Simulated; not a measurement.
COS on the (110) surface of Li, space group Im-3m (No. 229) (top face towards +c; held atoms: 1, 2, 3, 4), one molecule per 31.3 Å². Starting structure (flat, lowest atom O over a bridge Li-Li site; the molecule's atoms stand last):

```
Li O C S
1.0
     5.75916    0.00000    0.00000
    -1.91972    5.42979    0.00000
     0.00000    0.00000   22.70233
Li O C S
12 1 1 1
Direct
  0.25000 0.25000 0.35239
  0.25000 0.75000 0.35239
  0.75000 0.25000 0.35239
  0.75000 0.75000 0.35239
  0.50000 0.50000 0.45321
  0.50000 0.00000 0.45321
  0.00000 0.50000 0.45321
  0.00000 0.00000 0.45321
  0.75000 0.75000 0.55358
  0.75000 0.25000 0.55358
  0.25000 0.75000 0.55358
  0.25000 0.25000 0.55358
  0.00000 0.50000 0.67163
  0.81797 0.56863 0.67163
  0.58094 0.65797 0.67163
```

Theory: DFT PBE+D3(BJ), scalar-relativistic, plane waves, PAW. Settings: cutoff 420 eV, Γ-centred mesh 4×4×1 on the computed 15-atom cell, Gaussian smearing of 0.10 eV; no spin polarisation. A dipole correction removes the field between periodic images along c.

E_ads is per molecule, from the clean relaxed slab and the free relaxed molecule; negative means bound; no zero-point or thermal terms, forces under 0.04 eV/Å, and the free molecule is spin-polarised where open-shell. Heights count from the highest slab atom.

**Question.** How strongly does it adsorb?

**Answer.** -2.62 eV.

**Question.** Does the molecule survive, and how close does it come to the surface?

**Answer.** It stays whole. Its lowest atom lies 0.00 Å over the highest slab atom; shortest contacts O–Li 1.85 Å, O–Li 1.90 Å, C–Li 2.18 Å.

**Question.** How do the dipole along +c and the top face's work function change?

**Answer.** The dipole changes by -0.053 e·Å a cell, the work function by +0.28 eV.

Each end is the local minimum that its start leads to. The pieces were run without spin polarisation.

Spin polarisation was left out, and a magnetic state may lie lower.

Wall times, where recorded: PBE+D3(BJ) cell relaxation, 1.9 s on one thread; PBE+D3(BJ) single point (3 runs, 3 to 15 atoms), 4.7 to 8.9 s each on 2 threads; PBE+D3(BJ) relaxation (5 runs, 3 to 15 atoms), 8.8 s to 7.7 min each on 2 to 4 threads. They ran on various AMD EPYC, Arm Neoverse and Intel Xeon processors. Launch command of the longest: `dft run input.yaml --threads 2 --pin off --max-ram 5120MiB --backend cpu --events-out ev --progress --plain --runs-dir out`. This isn't a like-for-like benchmark. The hosts were shared, and the program was a development build.
